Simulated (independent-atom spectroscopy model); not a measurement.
**Ho₂SeO₂: calculated X-ray and electron spectroscopy data**

Density 8.62 g/cm³ (from a cell in the Crystallography Open Database); formula mass 441 g/mol; mass fractions Ho 74.8 %, Se 17.9 %, O 7.3 %.

**Electron-excited X-ray lines.** Calculated thin-foil intensities (RBEB ionisation, xraylib yields and rates) for an ideal detector. Only a fixed set of main lines is modelled (Kα, Kβ; from Sc Lℓ, Lη, Lα, Lβ1-4,6,15, Lγ1-3; from Gd Mα and Mβ, which are rough), and Siegbahn partners within 80 eV are merged at their weighted mean. Lines under 0.5 % are left out.

Conditions: 80 keV beam, spectrum up to 40 keV.

Peaks as energy (keV) (assignment, relative intensity): 0.525 (O Kα1,2, 49.0), 1.204 (Se Lℓ, 2.1), 1.245 (Se Lη, 0.78), 1.348 (Ho Mα1,2, 100.0), 1.379 (Se Lα1,2, 46.4), 1.388 (Ho Mβ, 35.4), 1.419 (Se Lβ1, 19.8), 1.490 (Se Lβ3,4, 2.7), 5.943 (Ho Lℓ, 3.2), 6.716 (Ho Lα1,2, 74.0), 6.790 (Ho Lη, 0.84), 7.471 (Ho Lβ4, 6.1), 7.526 (Ho Lβ1, 32.2), 7.635 (Ho Lβ6, 0.74), 7.653 (Ho Lβ3, 8.4), 7.910 (Ho Lβ2,15, 12.5), 8.757 (Ho Lγ1, 5.7), 9.072 (Ho Lγ2,3, 3.5), 11.208 (Se Kα1,2, 27.0), 12.494 (Se Kβ1,3, 4.1).

**Electron mean free paths.** Computed with TPP-2M (inelastic) and free-atom Dirac partial waves (elastic, transport); the effective attenuation length for overlayers is L = λ(1 − 0.738 ω) with albedo ω = λ/(λ + λ_tr). The TPP-2M gap parameter is set to 0, which shortens the paths if the solid is an insulator. Both formulas are extrapolated above 2 keV.

TPP-2M valence count per formula unit: 36; free-electron plasmon energy 24.2 eV.

```tsv
energy (eV)	inelastic λ (nm)	elastic (nm)	transport (nm)	albedo	attenuation length (nm)
100	0.466	0.271	1.19	0.282	0.369
200	0.595	0.401	1.65	0.265	0.479
500	1.03	0.650	2.50	0.291	0.807
1200	1.93	1.04	5.62	0.256	1.57
1540	2.34	1.19	7.42	0.240	1.93
2000	2.87	1.38	10.2	0.220	2.40
4510	5.53	2.23	30.0	0.155	4.89
5000	6.02	2.37	34.6	0.148	5.36
```

**X-ray fluorescence.** Simulated primary fluorescence of a thick homogeneous sample (Sherman equation, xraylib cascade cross sections); no secondary enhancement or detector response. Only a fixed set of main lines is modelled (Kα, Kβ; from Sc Lℓ, Lη, Lα, Lβ1-4,6,15, Lγ1-3; from Gd Mα and Mβ, which are rough), and Siegbahn partners within 80 eV are merged at their weighted mean. Lines under 1 keV or 0.3 % are left out.

Conditions: 20.216 keV photons, incidence 60°, take-off 40° from the surface.

```
energy (keV)  assignment  relative intensity  depth (μm)
       1.348    Ho Mα1,2                0.97        0.50
       5.943       Ho Lℓ                 1.9         2.8
       6.716    Ho Lα1,2                59.5         3.6
       6.790       Ho Lη                 1.0         3.7
       7.471      Ho Lβ4                10.4         4.5
       7.526      Ho Lβ1                47.9         4.6
       7.635      Ho Lβ6                0.78         4.7
       7.653      Ho Lβ3                15.1         4.8
       7.910   Ho Lβ2,15                14.2         5.1
       8.757      Ho Lγ1                 5.6         3.1
       9.072    Ho Lγ2,3                 3.4         2.5
      11.208    Se Kα1,2               100.0         3.6
      12.494    Se Kβ1,3                18.9         4.5
      12.652      Se Kβ2                 1.1         4.6
```

The depth is the 1/e sampling depth of each line in this geometry.
